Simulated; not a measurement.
MoP in space group P-6m2 (No. 187; Mo on 1a, P on 1f), a = b = 3.2347 Å, c = 3.1823 Å, α = β = 90.00°, γ = 120.00°.

Relaxed with r²SCAN.

Which orbitals make up the states near the Fermi level in DFT-r²SCAN with PAW potentials?

Within 0.5 eV of the Fermi level: Mo 4d 86 %, P 3p 9 %. Projections are on Löwdin-orthogonalised atomic valence shells; empty p or d shells of many metals are not among them.

Tabulate the density of states.

States/eV per cell of 2 atoms, in 0.25 eV bins, energy from the Fermi level.

| E (eV) | total | Mo 4d | P 3p | P 3s |
|---|---|---|---|---|
| -7.85 | 0.06 | 0.01 | 0.03 | 0.00 |
| -7.60 | 0.10 | 0.02 | 0.06 | 0.00 |
| -7.35 | 0.44 | 0.10 | 0.27 | 0.01 |
| -7.10 | 0.79 | 0.23 | 0.46 | 0.02 |
| -6.85 | 1.42 | 0.49 | 0.78 | 0.03 |
| -6.60 | 1.96 | 0.73 | 1.07 | 0.03 |
| -6.35 | 1.21 | 0.47 | 0.64 | 0.03 |
| -6.10 | 0.86 | 0.35 | 0.45 | 0.02 |
| -5.85 | 0.78 | 0.32 | 0.40 | 0.02 |
| -5.60 | 0.84 | 0.34 | 0.44 | 0.02 |
| -5.35 | 1.06 | 0.41 | 0.58 | 0.03 |
| -5.10 | 1.21 | 0.47 | 0.66 | 0.02 |
| -4.85 | 1.45 | 0.63 | 0.73 | 0.02 |
| -4.60 | 1.30 | 0.64 | 0.59 | 0.02 |
| -4.35 | 1.57 | 0.77 | 0.72 | 0.02 |
| -4.10 | 1.91 | 0.89 | 0.94 | 0.02 |
| -3.85 | 2.06 | 0.97 | 1.00 | 0.02 |
| -3.60 | 1.89 | 1.02 | 0.78 | 0.02 |
| -3.35 | 1.45 | 0.90 | 0.50 | 0.01 |
| -3.10 | 1.43 | 0.89 | 0.51 | 0.00 |
| -2.85 | 0.22 | 0.14 | 0.08 | 0.00 |
| -2.60 | 0.39 | 0.26 | 0.12 | 0.00 |
| -2.35 | 1.62 | 1.25 | 0.26 | 0.01 |
| -2.10 | 2.34 | 1.89 | 0.28 | 0.02 |
| -1.85 | 1.72 | 1.35 | 0.23 | 0.02 |
| -1.60 | 1.39 | 1.08 | 0.19 | 0.01 |
| -1.35 | 0.82 | 0.64 | 0.11 | 0.00 |
| -1.10 | 0.39 | 0.34 | 0.03 | 0.00 |
| -0.85 | 0.53 | 0.48 | 0.03 | 0.00 |
| -0.60 | 0.92 | 0.83 | 0.05 | 0.00 |
| -0.35 | 1.13 | 1.01 | 0.07 | 0.00 |
| -0.10 | 0.84 | 0.72 | 0.08 | 0.00 |
| 0.15 | 0.64 | 0.53 | 0.08 | 0.01 |
| 0.40 | 0.54 | 0.43 | 0.08 | 0.01 |
| 0.65 | 0.58 | 0.45 | 0.09 | 0.01 |
| 0.90 | 0.75 | 0.56 | 0.12 | 0.03 |
| 1.15 | 0.91 | 0.67 | 0.15 | 0.04 |
| 1.40 | 1.33 | 0.96 | 0.22 | 0.07 |
| 1.65 | 2.20 | 1.59 | 0.34 | 0.13 |
| 1.90 | 3.10 | 2.31 | 0.48 | 0.15 |
| 2.15 | 1.87 | 1.28 | 0.38 | 0.09 |
| 2.40 | 1.14 | 0.76 | 0.23 | 0.06 |
| 2.65 | 0.78 | 0.46 | 0.20 | 0.06 |
| 2.90 | 1.17 | 0.59 | 0.36 | 0.13 |
| 3.15 | 1.35 | 0.68 | 0.35 | 0.21 |
| 3.40 | 1.74 | 0.85 | 0.44 | 0.29 |
| 3.65 | 1.49 | 0.68 | 0.46 | 0.19 |
| 3.90 | 1.20 | 0.51 | 0.44 | 0.10 |
| 4.15 | 0.88 | 0.34 | 0.40 | 0.03 |
| 4.40 | 0.94 | 0.36 | 0.44 | 0.02 |
| 4.65 | 1.18 | 0.45 | 0.56 | 0.02 |

The r²SCAN relaxation kept the symmetry of its start; of distortions, only those at the zone centre were tested. The run is not spin-polarised. Spin–orbit coupling is left out wherever it is not named.

Potentials: the later of the program's two PAW sets.
